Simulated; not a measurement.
Input file for the program:

Input:
```yaml
crystal:
  lattice:
    - [8.0799049406, 0.0, 0.0]
    - [-4.0399524703, 6.9974029387, 0.0]
    - [0.0, 0.0, 5.619127256]
  atoms:
    - { symbol: Zr, position: [0.0, 0.7453703462, 0.75] }
    - { symbol: Zr, position: [0.0, 0.2546296538, 0.25] }
    - { symbol: Zr, position: [0.2546296538, 0.0, 0.25] }
    - { symbol: Zr, position: [0.7453703462, 0.0, 0.75] }
    - { symbol: Zr, position: [0.2546296538, 0.2546296538, 0.75] }
    - { symbol: Zr, position: [0.7453703462, 0.7453703462, 0.25] }
    - { symbol: Zr, position: [0.3333333333, 0.6666666667, 0.5] }
    - { symbol: Zr, position: [0.6666666667, 0.3333333333, 0.5] }
    - { symbol: Zr, position: [0.6666666667, 0.3333333333, 0.0] }
    - { symbol: Zr, position: [0.3333333333, 0.6666666667, 0.0] }
    - { symbol: Ge, position: [0.3875985137, 0.0, 0.75] }
    - { symbol: Ge, position: [0.6124014863, 0.0, 0.25] }
    - { symbol: Ge, position: [0.3875985137, 0.3875985137, 0.25] }
    - { symbol: Ge, position: [0.6124014863, 0.6124014863, 0.75] }
    - { symbol: Ge, position: [0.0, 0.3875985137, 0.75] }
    - { symbol: Ge, position: [0.0, 0.6124014863, 0.25] }
kpoints:
  mp_grid: { grid: [6, 6, 7] }
hamiltonian:
  xc: r2scan
  pseudopotentials: { kind: paw }
scf:
  occupations: { method: gaussian, width: 0.05 }
relax:
  f_tol: 0.01
  max_steps: 60
  cell: { stress_tol: 0.015 }
output: { eigenvalues: true }
```

Output (shortened):

```
Pseudopotential: Zr, paw, valence charge 12
Pseudopotential: Ge, paw, valence charge 14
Functional definition: r2SCAN
Crystal: 16 atoms, lattice volume = 317.696 Å³
Basis set: ecut = 500 eV, 8055 PW (Γ), exchange–correlation on 240×240×180 points (64 copies of the dense FFT grid, shifted against one another)
Bands: 123, of which v1, the nominal top of the filled ones, is band 102 counted from 1 (101 counted from 0)
Symmetry: 24 space group operations
Space group: P63/mcm (ITA 193), of the structure as read, at distance tolerance 6.8e-5 Å
k-points: 28 of 252
SCF 1 converged in 9 iterations: F = -67781.766897 eV  dr2 = 1.18e-8
relax step   1: F+E_penalty+E_count = -67781.76689654 eV  Δ(F+E_penalty+E_count) = +0.000e0 eV  max|allowed force component| = 4.733e-2 eV/Å  Δτ_max = 0.0000 Å  P = +0.095 GPa  Ω = 317.696 Å³  (9 SCF iters, dr2 threshold 1.00e-7 eV, accepted)
Crystal: 16 atoms, lattice volume = 317.801 Å³
Basis set: ecut = 500 eV, 8067 PW (Γ), exchange–correlation on 240×240×180 points (64 copies of the dense FFT grid, shifted against one another)
SCF 2 converged in 7 iterations: F = -67781.762153 eV  dr2 = 1.70e-8
relax step   2: F+E_penalty+E_count = -67781.76215301 eV  Δ(F+E_penalty+E_count) = +4.744e-3 eV  max|allowed force component| = 1.256e-1 eV/Å  Δτ_max = 0.0197 Å  P = -0.128 GPa  Ω = 317.801 Å³  energy of the carried Pulay correction = -5.469e-5 eV  (7 SCF …
Crystal: 16 atoms, lattice volume = 317.828 Å³
Basis set: ecut = 500 eV, 8079 PW (Γ), exchange–correlation on 240×240×180 points (64 copies of the dense FFT grid, shifted against one another)
SCF 3 converged in 11 iterations: F = -67781.767868 eV  dr2 = 2.43e-12
relax step   3: F+E_penalty+E_count = -67781.76786764 eV  Δ(F+E_penalty+E_count) = -9.711e-4 eV  max|allowed force component| = 2.580e-3 eV/Å  Δτ_max = 0.0051 Å  P = -0.013 GPa  Ω = 317.828 Å³  energy of the carried Pulay correction = -6.849e-5 eV  (11 SCF iters, accepted)
Crystal: 16 atoms, lattice volume = 317.828 Å³
SCF 4 converged in 4 iterations: F = -67781.767938 eV  dr2 = 5.63e-12
relax step   4: F+E_penalty+E_count = -67781.76793782 eV  Δ(F+E_penalty+E_count) = -7.019e-5 eV  max|allowed force component| = 2.576e-3 eV/Å  Δτ_max = 0.0000 Å  P = -0.013 GPa  Ω = 317.828 Å³  stress off target by 1.46e-2 GPa  SCF on the basis re-selected at …
SCF converged after 4 iterations
Stability not checked: this state was not tested for a lower state beside it, because too few of the mixer's solves of this state at the end of the SCF gave a …
Free energy (F): -67781.767938 eV
Harris-Foulkes:  -67781.767938 eV  (|F-HF|=1.46e-11)
Internal energy: -67781.755417 eV  (E = F + TS)
E sigma→0 (E₀):  -67781.761677 eV
Entropy (-TS):   -0.012521 eV (-0.783 meV/atom)
Fermi energy:    14.203363 eV
--- Per-component energies (eV) ---
  E_band       = -1476.071465
  E_kinetic    = 4003.604838
  E_local      = -19594.296234  (includes V_loc(G=0)·N_el)
  E_nonlocal   = 3313.799812
  E_hartree    = 7975.218460
  E_xc         = -1981.548052
  E_vxc        = -2531.653657  (∫ρ·V_xc dr)
  E_paw        = -41915.248294  (= ΣΔE_a)
  E_vpaw       = -2765.312590  (= ΣTr[D̂ρ^β])
  E_aug_tail   = 0.000192  (compensation charges beyond the density's cutoff)
  E_vtau       = 147.349446  (kinetic-family band-sum trace: ∫τ·v_τ [+ j·A + Jᵃ·Aᵃ] dr)
  E_ewald      = -19575.124128
  E_core_change = -8.162011  (= ΣΔE_core)
  E_smearing   = -0.012521  (= −TS)
  E_closure    = 0.000000  (closes the sum)
  Σ components = -67781.767938   (vs F -67781.767938, Δ=0.00e0)
--- Forces (eV/Å), atoms counted from 1 ---
  atom   1  Zr     0.00009741    -0.00016871     0.00000000
  atom   2  Zr    -0.00009741     0.00016871     0.00000000
  atom   3  Zr     0.00019481     0.00000000     0.00000000
  atom   4  Zr    -0.00019481     0.00000000     0.00000000
  atom   5  Zr     0.00009741     0.00016871     0.00000000
  atom   6  Zr    -0.00009741    -0.00016871     0.00000000
  atom   7  Zr     0.00000000     0.00000000     0.00000000
  atom   8  Zr     0.00000000     0.00000000     0.00000000
  atom   9  Zr     0.00000000     0.00000000     0.00000000
  atom  10  Zr     0.00000000     0.00000000     0.00000000
  atom  11  Ge    -0.00257636     0.00000000     0.00000000
  atom  12  Ge     0.00257636     0.00000000     0.00000000
  atom  13  Ge    -0.00128818    -0.00223120     0.00000000
  atom  14  Ge     0.00128818     0.00223120     0.00000000
  atom  15  Ge     0.00128818    -0.00223120     0.00000000
  atom  16  Ge    -0.00128818     0.00223120     0.00000000
  max |Σ_I F_I| component: 1.04e-17 eV/Å
--- Stress (GPa, compression-positive) ---
       -0.012329       0.000000       0.000000
        0.000000      -0.012329       0.000000
        0.000000       0.000000      -0.014564
  P = ⅓ Tr σ = -0.0131 GPa (-0.131 kbar)
--- Band table (eV; the first three rows and the last of 28) ---
  k-point 0: bands = ["-36.5371", "-36.5152", "-36.5152", "-36.4980", "-36.4969", "-36.4969", "-35.8957", "-35.8945", "-35.6728", "-35.6724", "-14.1313", "-14.1064", "-14.0454", "-13.9886", "-13.9606", "-13.9606", "-13.9517", "-13.9517", "-13.8928", …
  k-point 1: bands = ["-36.5351", "-36.5143", "-36.5143", "-36.4999", "-36.4978", "-36.4978", "-35.8849", "-35.8838", "-35.6841", "-35.6837", "-14.0839", "-14.0397", "-14.0240", "-14.0022", "-14.0022", "-13.9882", "-13.9167", "-13.9167", "-13.9004", …
  k-point 2: bands = ["-36.5296", "-36.5117", "-36.5117", "-36.5053", "-36.5004", "-36.5004", "-35.8546", "-35.8537", "-35.7155", "-35.7154", "-14.0351", "-14.0282", "-14.0282", "-13.9884", "-13.9646", "-13.9646", "-13.9365", "-13.8803", "-13.8563", …
  k-point 27: bands = ["-36.5206", "-36.5124", "-36.5086", "-36.5086", "-36.5044", "-36.5044", "-35.8101", "-35.8101", "-35.7606", "-35.7606", "-14.0141", "-13.9999", "-13.9986", "-13.9986", "-13.9787", "-13.9787", "-13.8982", "-13.8517", "-13.8517", …
--- Relaxed structure (3 steps of the walk, 2 accepted, 1 SCFs on fresh bases) ---
  F+E_penalty+E_count = -67781.76793782 eV   max|allowed force component| = 2.576e-3 eV/Å   (the final SCF, on the basis selected at the relaxed cell)
  cell:  # Å, volume = 317.8279 Å³
    - [8.084565359522108, 0.0, 0.0]
    - [-4.042282679761054, 7.001438979901819, 0.0]
    - [0.0, 0.0, 5.614978352573514]
  atoms:
    - { symbol: Zr, position: [0.0, 0.7460067189594645, 0.75] }
    - { symbol: Zr, position: [0.0, 0.2539932810405354, 0.24999999999999997] }
    - { symbol: Zr, position: [0.2539932810405354, 0.0, 0.24999999999999997] }
    - { symbol: Zr, position: [0.7460067189594645, 0.0, 0.75] }
    - { symbol: Zr, position: [0.2539932810405354, 0.2539932810405354, 0.75] }
    - { symbol: Zr, position: [0.7460067189594645, 0.7460067189594645, 0.24999999999999997] }
    - { symbol: Zr, position: [0.33333333333333326, 0.6666666666666666, 0.49999999999999994] }
    - { symbol: Zr, position: [0.6666666666666667, 0.33333333333333326, 0.49999999999999994] }
    - { symbol: Zr, position: [0.6666666666666667, 0.33333333333333326, 0.0] }
    - { symbol: Zr, position: [0.33333333333333326, 0.6666666666666666, 0.0] }
    - { symbol: Ge, position: [0.3874810084520026, 0.0, 0.75] }
    - { symbol: Ge, position: [0.6125189915479973, 0.0, 0.24999999999999997] }
    - { symbol: Ge, position: [0.3874810084520026, 0.38748100845200256, 0.24999999999999997] }
    - { symbol: Ge, position: [0.6125189915479972, 0.6125189915479972, 0.75] }
    - { symbol: Ge, position: [-2.7755575615628914e-17, 0.38748100845200256, 0.75] }
    - { symbol: Ge, position: [-5.551115123125783e-17, 0.6125189915479972, 0.24999999999999997] }
```

Cost: very roughly 13 core-minutes on shared cores.

Space group P6_3/mcm. The workflow started from a Materials Project entry (that database holds measured and hypothetical structures alike); the Crystallography Open Database copy checked does not list it. Whether it is the stable phase at ambient conditions was not checked. Symmetry was held in the r²SCAN relaxation; whether a distortion lowers the energy is not shown. No spin polarisation was allowed. Scalar-relativistic: spin–orbit coupling is off unless named, which matters more the heavier the elements.

Potentials: the later of the program's two PAW sets.

The program is a plane-wave DFT code.
